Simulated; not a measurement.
Input:

MgO:
Space group Fm-3m (No. 225); a = b = c = 4.254 Å, α = β = γ = 90.00°

```csv
atom,site,symmetry,x,y,z
Mg,4a,m-3m,0.0000,0.0000,0.0000
O,4b,m-3m,0.5000,0.5000,0.5000
```
(The calculation used a cell of 2 atoms; values per cell refer to that cell.)

This is the PBE-relaxed structure.

All from the unnamed program at the PBE level (PAW), unless another level is named. Give the band gap.

4.46 eV (direct).

What about the formation energy from the elements (no fitted shifts)?

-2.67 eV/atom.

What about the valence-band maximum?

at Γ.

Symmetry was held in the PBE relaxation. The references are the lowest solids computed at this level, not always the standard phases (solids in place of the gases).

Potentials: the later of the program's two PAW sets.
